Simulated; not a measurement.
**LaTl: input and output**

Input file of the program:

```yaml
crystal:
  lattice:
    - [3.965705, 0.0, 0.0]
    - [0.0, 3.965705, 0.0]
    - [0.0, 0.0, 3.965705]
  atoms:
    - { symbol: La, position: [0.0, 0.0, 0.0] }
    - { symbol: Tl, position: [0.5, 0.5, 0.5] }
  symmetry: { tolerance: 0.0003 }
kpoints:
  mp_grid: { grid: [9, 9, 9], shift: [0, 0, 0] }
  band_path:
    path:
      - [0.0, 0.0, 0.0]
      - [0.0, 0.5, 0.0]
      - [0.5, 0.5, 0.0]
      - [0.0, 0.0, 0.0]
      - [0.5, 0.5, 0.5]
      - [0.0, 0.5, 0.0]
      - [0.5, 0.5, 0.5]
      - [0.5, 0.5, 0.0]
    npoints: 8
magnetization:
  spin_polarized: false
scf:
  occupations: { method: fermi_dirac, width: 0.0684 }
  lower_state_search: "off"
  max_iter: 200
hamiltonian:
  pseudopotentials: { kind: paw }
  xc: pbe
basis:
  ecutwfc: 420
  fft_grid_basis: typed
output:
  forces: true
  stress: true
  eigenvalues: true
  bader: true
  populations: true
  elf: true
  write_potential: true
  volumetric_format: npy
  dos:
    e_range: [-12, 8]
    de: 0.05
    projected: { site_lists: { La: [La], Tl: [Tl] } }
checkpoint:
  read: saved_state
```

The run starts from an earlier solution of this cell. 

Output (shortened):

```
SCF iter   1: F=—  Δρ=1.35e-3  dr2=2.11e-3
SCF iter   2: F=—  Δρ=8.34e-4  dr2=8.06e-4
SCF iter   3: F=—  Δρ=1.53e-4  dr2=3.26e-5
SCF iter   4: F=—  Δρ=5.21e-5  dr2=1.58e-6
SCF iter   5: F=-17695.1042 eV  Δρ=9.69e-6  dr2=3.68e-8
Free energy (F): -17695.1042 eV
Harris-Foulkes:  -17695.1042 eV  (|F-HF|=1.36e-8)
Internal energy: -17695.0782 eV  (E = F + TS)
E sigma→0 (E₀):  -17695.0912 eV
Entropy (-TS):   -0.0260 eV (-12.986 meV/atom)
Fermi energy:    11.5096 eV
--- Per-component energies (eV) ---
  E_band       = -20.1892
  E_kinetic    = 527.0391
  E_local      = -1213.0980  (includes V_loc(G=0)·N_el)
  E_nonlocal   = 411.7402
  E_hartree    = 441.1688
  E_xc         = -369.6602
  E_vxc        = -289.4990  (∫ρ·V_xc dr)
  E_paw        = -15582.0310  (= ΣΔE_a)
  E_vpaw       = -338.7099  (= ΣTr[D̂ρ^β])
  E_aug_tail   = 0.0000  (compensation charges beyond the density's cutoff)
  E_ewald      = -1910.2372
  E_smearing   = -0.0260  (= −TS)
--- Stress (GPa, compression-positive) ---
        1.0690       0.0000       0.0000
        0.0000       1.0690       0.0000
        0.0000       0.0000       1.0690
  P = ⅓ Tr σ = 1.0690 GPa (10.690 kbar)
--- Löwdin populations: 2 sites ---
  site symbol       q [e]
     0     La     10.6162
     1     Tl     13.3566
  spilling = 0.0011 (of n_electrons = 24.0000)
```

Origin: a known structure type with other elements, at an estimated volume, so it need not be a known compound. Caveats: f levels without a U or exact exchange are poorly placed.

Run time: the run behind this (2 atoms in its input) took 8.2 s (wall time) on one thread (processor not recorded). The program was a development build.
